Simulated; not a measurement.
The relaxed structure here is a generated cell of Si3N4: the first start was made by a random draw of sites in a space group, and the end was not matched to a known phase here, so it may be hypothetical. Known forms of Si3N4 include space group No. 176.

A relaxed structure of Si3N4. Space group Pm-3m (No. 221). Computed with r2SCAN (plane waves to 500 eV, PAW, scalar-relativistic).

```cif
data_N4Si3
_chemical_formula_sum 'N4 Si3'
_space_group_name_H-M_alt 'Pm-3m'
_space_group_IT_number 221
_space_group_name_Hall '-P 4 2 3'
_cell_length_a 3.98997
_cell_length_b 3.98997
_cell_length_c 3.98997
_cell_angle_alpha 90.000
_cell_angle_beta 90.000
_cell_angle_gamma 90.000
loop_
_atom_site_label
_atom_site_type_symbol
_atom_site_symmetry_multiplicity
_atom_site_Wyckoff_symbol
_atom_site_fract_x
_atom_site_fract_y
_atom_site_fract_z
_atom_site_occupancy
N1 N 3 d 0.00000 0.00000 0.50000 1
N2 N 1 a 0.00000 0.00000 0.00000 1
Si1 Si 3 c 0.00000 0.50000 0.50000 1
```

| Property | Value |
|---|---|
| Volume per atom | 9.07 Å³ |
| Band gap | zero (metallic) |
| Density of states at the Fermi level | about 0.37 states/eV/atom (0.05 eV Fermi–Dirac broadening, 12×12×12 k-mesh) |
| Shortest distances | N–Si 1.99 Å; N–N 1.99 Å; Si–Si 2.82 Å |
| k-mesh | 12×12×12 |

Band energies at high-symmetry points (eV from the Fermi level; labels of this space group; no spin-orbit coupling), from −5 eV up to 3.6 eV:

```csv
point,energies
Γ,-1.81 -1.81 2.49 2.49 2.49
X,-3.61 -3.28 -2.35 -0.28 0.40 0.40 2.92
M,-4.71 -3.93 -2.75 -2.30 -1.99 -1.89 -1.89 1.29 1.29
R,-4.61 -4.61 -4.61 -2.59 -2.59 -1.75 -1.60 -1.60 -1.60 3.04 3.04 3.04
```

Computed without spin polarisation, so this run does not show whether the cell would be magnetic.

The run could not lose the symmetry of its start, so the end can be a saddle point.

All atoms sit on sites fixed by symmetry, so only the cell could relax.
